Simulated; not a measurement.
Zn2SnO4 (space group Imma)

```xyz
14
Lattice="-2.9963 3.1213 4.3358 2.9963 -3.1213 4.3358 2.9963 3.1213 -4.3358" Properties=species:S:1:pos:R:3 pbc="T T T"
Zn     0.0000     4.6819     1.2303
Zn     2.9963    -1.5606     3.1056
Zn     1.4982     1.5606     2.1679
Zn    -1.4982     1.5606     2.1679
Sn     2.9963     0.0000     0.0000
Sn     0.0000     0.0000     4.3358
O      2.9963     0.1077     2.0435
O      0.0000     3.0135     2.2923
O      2.9963     3.0135     2.0435
O      0.0000     0.1077     2.2923
O      1.5891     1.5606     0.0085
O      1.4073     1.5606     4.3274
O      4.4036     1.5606     0.0085
O     -1.4073     1.5606     4.3274
```

E(V) scan at fixed shape, V₀ the volume above. The atoms relax within the cell's symmetry.

Computed with PBEsol (plane waves to 420 eV, PAW, scalar-relativistic). k mesh 6×6×6 (Γ-centred), Fermi-Dirac smearing 0.05 eV. Energies are smeared free energies. Compression counts positive. With the shape held, the modulus is that of even scaling; a crystal free to change shape is softer. This structure of Zn2SnO4 comes from the Materials Project and wasn't matched to a measured cell, so whether it has been observed is unchecked. Zn2SnO4 was relaxed with its symmetry unable to fall. The zero of ΔE is the relaxed starting cell.

```csv
V (Å³/atom),ΔE (meV/atom)
10.890,23.0
11.030,withheld
11.169,7.9
11.308,3.4
11.447,0.8
11.586,0.0
11.725,0.8
11.864,3.1
12.003,6.9
12.142,12.0
12.281,18.3
```

Question: Fit a third-order Birch-Murnaghan form (E₀, V₀, B₀, B₀′ free) to the given rows and predict ΔE at V = 11.030.

Answer: Least squares on the 10 given rows: ΔE = E₀ + (9V₀B₀/16)·y²·[2 + (B₀′ − 4)y], y = (V₀/V)^(2/3) − 1, with V₀ = 11.586 Å³/atom, B₀ = 157.1 GPa (160.2 GPa = 1 eV/Å³; the term in eV is multiplied by 1000), B₀′ = 4.65, E₀ = -0.01 meV/atom; root-mean-square residual 0.02 meV/atom. At 11.030 the fit gives 14.3 meV/atom; the calculation gives 14.4 meV/atom, so the interpolation is off by -0.1 (-0.7 %). For the pressure the fit gives 8.7 GPa against the computed 8.7 GPa.

(A scan under strain: stresses follow from slopes of the energy per volume, elastic moduli from its curvatures.)
